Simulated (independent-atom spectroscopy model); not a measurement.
# X-ray reflectivity of BaTiO₃ / Ti / MgF₂ / ZrN / SiC

Calculated: specular X-ray reflectivity by Parratt recursion with Névot-Croce roughness and Henke factors; no beam divergence or background; θ is the grazing angle of incidence, not 2θ. Photon energy 8047.8 eV; layers from the top.

```
 layer  density (g/cm³)  thickness (nm)  roughness of its top (nm)
BaTiO₃             5.62            15.5                       0.27
    Ti             3.94            15.9                       0.16
  MgF₂                3            21.7                        0.2
   ZrN             6.77            3.62                       0.28
   SiC             3.21       substrate                       0.56
```

(θ (°), log₁₀ R): (0.070, -0.02), (0.090, -0.03), (0.110, -0.03), (0.130, -0.04), (0.150, -0.05), (0.170, -0.06), (0.190, -0.07), (0.210, -0.08), (0.230, -0.10), (0.250, -0.12), (0.270, -0.16), (0.290, -0.21), (0.310, -0.36), (0.330, -0.40), (0.350, -0.69), (0.370, -0.81), (0.390, -0.87), (0.410, -1.98), (0.430, -1.37), (0.450, -1.29), (0.470, -2.31), (0.490, -1.49), (0.510, -1.33), (0.530, -1.98), (0.550, -2.06), (0.570, -1.48), (0.590, -1.65), (0.610, -2.93), (0.630, -2.24), (0.650, -1.96), (0.670, -2.63), (0.690, -2.72), (0.710, -1.97), (0.730, -2.05), (0.750, -3.04), (0.770, -2.63), (0.790, -2.12), (0.810, -2.28), (0.830, -3.28), (0.850, -2.83)

The reflectivity stays below one half from 0.31° on. Away from its ends the grid shows 7 minima deeper than 0.02 in log₁₀ R, and log₁₀ R is -2.8 at 0.85°. Above the critical angle this step would barely resolve the fastest fringes.
